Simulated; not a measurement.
W2NS2:
```xyz
5
Lattice="3.0323 0.0000 0.0000 -1.5161 2.6260 0.0000 0.0000 0.0000 38.0000" Properties=species:S:1:pos:R:3 pbc="T T F"
S      0.0000     0.0000    16.0272
W      1.5161     0.8753    17.6083
N      0.0000     0.0000    19.0000
W      0.0000     1.7507    20.3917
S      0.0000     0.0000    21.9728
```
The layer is periodic in x and y and isolated along z.

Relaxed with r²SCAN+D4. Special points in fractions of this cell's reciprocal vectors: Γ (0.000, 0.000, 0.000); M (0.500, 0.000, 0.000); K (0.333, 0.333, 0.000).

List the band energies nearest the Fermi level at these points for plane-wave PAW r²SCAN+D4.

In eV from the Fermi level; about four levels below and three above (degenerate sets whole), none deeper than 8.9 eV; points with the same levels are listed once.

| k | below | above |
|---|---|---|
| Γ | -2.98 -1.45 -1.45 -1.40 | 1.40 1.40 1.62 1.62 |
| M | -4.63 -3.75 -3.71 -2.41 | 1.15 1.53 1.70 |
| K | -5.58 -5.11 -2.21 -2.21 | 0.45 0.45 1.30 |

Space group P-3m1 (M2XT2 MXene (hcp sites)-type). The layer was typed in or built on a layer type; whether it exists free-standing was not checked. Symmetry was held in the r²SCAN+D4 relaxation; its stability against distortions is not shown here. The workflow began spin-polarised and lost its moments. Scalar-relativistic: spin–orbit coupling is off unless named, which matters more the heavier the elements.

Potentials: the later of the program's two PAW sets.
